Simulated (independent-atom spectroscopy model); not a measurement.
X-ray reflectivity of GaN / SiC

Simulated: specular X-ray reflectivity by Parratt recursion with Névot-Croce roughness and Henke factors; no beam divergence or background; θ is the grazing angle of incidence, not 2θ. Photon energy 8047.8 eV; layers from the top.

```csv
layer,density (g/cm³),thickness (nm),roughness of its top (nm)
GaN,5.4,8.38,0.86
SiC,3.21,substrate,0.86
```

(θ (°), log₁₀ R): (0.100, -0.01), (0.150, -0.01), (0.200, -0.02), (0.250, -0.03), (0.300, -0.38), (0.350, -0.68), (0.400, -1.02), (0.450, -1.40), (0.500, -1.84), (0.550, -2.32), (0.600, -2.74), (0.650, -2.88), (0.700, -2.85), (0.750, -2.85), (0.800, -2.91), (0.850, -3.05), (0.900, -3.24), (0.950, -3.50), (1.000, -3.82), (1.050, -4.17), (1.100, -4.44), (1.150, -4.49), (1.200, -4.45), (1.250, -4.44), (1.300, -4.49), (1.350, -4.61), (1.400, -4.79), (1.450, -5.03), (1.500, -5.33), (1.550, -5.68), (1.600, -5.97), (1.650, -6.08), (1.700, -6.06), (1.750, -6.06), (1.800, -6.11), (1.850, -6.22), (1.900, -6.39), (1.950, -6.63), (2.000, -6.92), (2.050, -7.27)

The reflectivity stays below one half from 0.3° on. Away from its ends the grid shows 3 minima deeper than 0.02 in log₁₀ R, and log₁₀ R is -7.3 at 2.05°.
